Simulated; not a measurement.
**Field gradients of Mg2CrIn3S8 from run to run**

Cell of run 1: a Materials Project structure (computed, not necessarily an observed phase), atoms as given.

Space group R-3m:H (No. 166); a = 7.5979, c = 18.4954 Å, γ = 120.00°.

| site | Wyckoff | site symmetry | x | y | z |
| --- | --- | --- | --- | --- | --- |
| Mg | 6c | 3m | 0.0000 | 0.0000 | 0.8752 |
| Cr | 3b | -3m | 0.0000 | 0.0000 | 0.5000 |
| In | 9e | .2/m | 0.1667 | 0.8333 | 0.3333 |
| S7 | 18h | .m | 0.1508 | 0.8492 | 0.5795 |
| S9 | 6c | 3m | 0.0000 | 0.0000 | 0.2569 |

One atom of each set is listed; the run and its k-mesh use a cell of 14 atoms with edges of 7.57, 7.57, 7.57 Å.

Relaxed positions (PBE, cell held):

Mg (0.0000, 0.0000, 0.8745)
Cr (0.0000, 0.0000, 0.5000)
In (0.1667, 0.8333, 0.3333)
S7 (0.1510, 0.8490, 0.5791)
S9 (0.0000, 0.0000, 0.2575)

All runs are DFT with the program (plane waves and PAW, scalar-relativistic unless spin–orbit coupling is named, Γ-centred meshes, Fermi–Dirac smearing where given) in this cell. Start moments of run 1 as typed (μB): 3 on each Cr, none on the rest.

Run 1: PBE, with a start moment, atoms as given; 420 eV, 5×5×5 k-points, smearing 0.02 eV.
Run 2: PBE, with a start moment, atoms relaxed; 420 eV, 5×5×5 k-points, smearing 0.02 eV.
Run 3: r2SCAN, with a start moment, at the relaxed atoms; 500 eV, 5×5×5 k-points, smearing 0.02 eV.
Run 4: PBE+U, with a start moment, at the relaxed atoms; 420 eV, 5×5×5 k-points, smearing 0.02 eV (U = 2.5 eV on Cr d).

```json
{"run": "1", "Mg V_zz (η)": "0.19 (0.00)", "Cr V_zz (η)": "-0.51 (0.00)", "In V_zz (η)": "2.56 (0.53)", "S7 V_zz (η)": "1.67 (0.07)", "S9 V_zz (η)": "-0.53 (0.00)", "absolute moment (μB)": "3.7"}
{"run": "2", "Mg V_zz (η)": "0.18 (0.00)", "Cr V_zz (η)": "-0.50 (0.00)", "In V_zz (η)": "2.77 (0.63)", "S7 V_zz (η)": "1.62 (0.09)", "S9 V_zz (η)": "-0.62 (0.00)", "absolute moment (μB)": "3.6"}
{"run": "3", "Mg V_zz (η)": "?", "Cr V_zz (η)": "?", "In V_zz (η)": "?", "S7 V_zz (η)": "?", "S9 V_zz (η)": "?", "absolute moment (μB)": "?"}
{"run": "4", "Mg V_zz (η)": "0.19 (0.00)", "Cr V_zz (η)": "-0.52 (0.00)", "In V_zz (η)": "2.93 (0.54)", "S7 V_zz (η)": "1.76 (0.11)", "S9 V_zz (η)": "-0.61 (0.00)", "absolute moment (μB)": "3.9"}
```

V_zz in 10²¹ V/m².

Problem. Estimate the row of run 3.

Solution. Mg: 0.17 (0.00); Cr: -0.36 (0.00); In: 2.78 (0.59); S7: 1.60 (0.07); S9: -0.78 (0.00); absolute moment (μB): 3.7. It lies nearest to run 2, from whose tensors on these sites it differs by 0.16 at most (largest principal value of the difference, on S9). Taken one at a time, the positions of the atoms (as given or relaxed) move the tensors on these sites by up to 0.39 (largest principal value of the change, on In), the Hubbard term by 0.18 (In), the functional (r2SCAN with its higher cutoff) by 0.16 (S9).

Without spin–orbit coupling (the program notes it for In) the gradients can shift by some per cent, and by up to a factor of two, as the program warns. The magnetic order is the one that the run reached from its start moments, not necessarily the measured one. Without spin–orbit coupling (the program notes it for In) the gradients can shift by some per cent, and by up to a factor of two, as the program warns. For runs 1, 2, 3, 4: All moments are parallel here, as the start or the cell imposes; many such compounds order antiparallel, where fields and spin densities carried over to other atoms largely cancel. In run 3 the program didn't check the stability of the electronic state in full, so a lower one may lie near.

Cost: 4 timed runs behind this (inputs of 14 atoms) took 2.3 to 4.9 min of wall time each, on one thread of Arm Neoverse V1. Launch command: `dft run input.yaml --threads 1 --pin off --max-ram 3072MiB --backend cpu --events-out ev --progress --plain --runs-dir out`. The hosts were shared with other jobs. The program was a development build.
